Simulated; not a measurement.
In r²SCAN (plane waves, PAW), NiTe₂ in the CdI2 type structure (P-3m1) relaxes to a = 3.858 Å, c = 5.469 Å. Ni has 6 nearest neighbours from 2.58 Å (octahedral); Te has 3 nearest neighbours from 2.58 Å (trigonal pyramidal). Against the elements it lies at -0.23 eV/atom, with no fitted shifts.

Electronic character: metallic (no gap).

The workflow started from a Materials Project entry (that database holds measured and hypothetical structures alike); the Crystallography Open Database files this formula in space group No. 164, but the cells were not matched. Whether it is the stable phase at ambient conditions was not checked. The cell was relaxed with r²SCAN under the symmetry of its start; whether a distortion lowers the energy is not shown. No spin polarisation was allowed. A crystal of weakly bound layers computed without a dispersion correction: the cell and the soft elastic constants depend strongly on that. The references are the lowest solids computed at this level, not always the standard phases. Spin–orbit coupling is left out wherever it is not named.

Potentials: the earlier of the program's two PAW sets. The files were generated under PBE; for other functionals the program regenerates the frozen cores, and for LDA and PBEsol the local potential too.
